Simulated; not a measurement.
The relaxed structure here is a generated cell of TaSi2: the first start was made by placing the elements on the sites of a structure type, and the end was not matched to a known phase here, so it may be hypothetical. Known forms of TaSi2 include space group No. 181.

One stationary structure of TaSi2. Space group I4₁/amd (No. 141). Level of theory: PBEsol (plane waves to 420 eV, PAW, scalar-relativistic).

```cif
data_Si8Ta4
_chemical_formula_sum 'Si8 Ta4'
_space_group_name_H-M_alt 'P 1'
_space_group_IT_number 1
_cell_length_a 14.62257
_cell_length_b 14.62257
_cell_length_c 14.62257
_cell_angle_alpha 166.196
_cell_angle_beta 166.196
_cell_angle_gamma 19.570
loop_
_space_group_symop_operation_xyz
  'x, y, z'
loop_
_atom_site_label
_atom_site_type_symbol
_atom_site_fract_x
_atom_site_fract_y
_atom_site_fract_z
_atom_site_occupancy
Si1 Si 0.25051 0.25051 0.00000 1
Si2 Si 0.49949 0.99949 0.50000 1
Si3 Si 0.74949 0.74949 0.00000 1
Si4 Si 0.00051 0.50051 0.50000 1
Si5 Si 0.40324 0.40324 0.00000 1
Si6 Si 0.34676 0.84676 0.50000 1
Si7 Si 0.59676 0.59676 0.00000 1
Si8 Si 0.15324 0.65324 0.50000 1
Ta1 Ta 0.07551 0.07551 0.00000 1
Ta2 Ta 0.67449 0.17449 0.50000 1
Ta3 Ta 0.92449 0.92449 0.00000 1
Ta4 Ta 0.82551 0.32551 0.50000 1
```

For TaSi2, the volume per atom is 14.83 Å³ and the band gap is no gap (metallic). The density of states at the Fermi level is about 0.44 states/eV/atom (0.05 eV Fermi–Dirac broadening, 15×15×15 k-mesh) and the shortest distances is Si–Si 2.40 Å; Si–Ta 2.56 Å; Ta–Ta 3.35 Å. The k-mesh is 15×15×15.

Band energies at high-symmetry points (eV from the Fermi level; labels of this space group; no spin-orbit coupling), from −5 eV up to 1.9 eV:

```tsv
point	energies
Γ	-4.47 -4.16 -4.09 -3.90 -3.69 -3.53 -3.53 -3.49 -3.49 -3.42 -2.86 -2.86 -2.59 -2.59 -2.20 -0.14 -0.09 -0.04 0.21 0.52 0.54 0.58 0.58 0.61 1.11 1.11 1.11
X	-4.97 -4.97 -4.88 -4.88 -4.51 -4.51 -3.63 -3.63 -3.15 -3.15 -3.15 -3.15 0.31 0.31 1.72 1.72 1.80 1.80
P	-4.97 -4.97 -4.88 -4.88 -4.51 -4.51 -3.63 -3.63 -3.15 -3.15 -3.15 -3.15 0.31 0.31 1.68 1.68 1.83 1.83
N	-4.64 -4.30 -3.63 -3.34 -3.33 -2.40 -2.16 -1.96 -1.76 -1.44 -1.43 -1.33 -0.84 -0.42 0.26 0.61 0.70 0.91 1.00 1.55 1.65 1.82
M	-4.25 -4.25 -3.74 -3.74 -3.64 -3.64 -3.21 -3.21 -3.13 -3.13 -2.61 -2.61 -2.49 -2.49 -0.20 -0.20 -0.12 -0.12 0.58 0.58 0.61 0.61 1.08 1.08 1.13 1.13
S	-4.67 -4.30 -3.66 -3.34 -3.33 -2.40 -2.16 -1.92 -1.78 -1.50 -1.41 -1.23 -0.89 -0.45 0.36 0.55 0.68 0.79 1.21 1.52 1.63 1.83
S0	-4.67 -4.30 -3.66 -3.34 -3.33 -2.40 -2.16 -1.92 -1.78 -1.50 -1.41 -1.23 -0.89 -0.45 0.36 0.55 0.68 0.79 1.21 1.52 1.63 1.83
R	-4.97 -4.97 -4.89 -4.89 -4.50 -4.50 -3.63 -3.63 -3.16 -3.16 -3.15 -3.15 0.31 0.31 1.64 1.64 1.85 1.85
```

No spin polarisation in the result.

The run could not lose the symmetry of its start, so the end can be a saddle point.
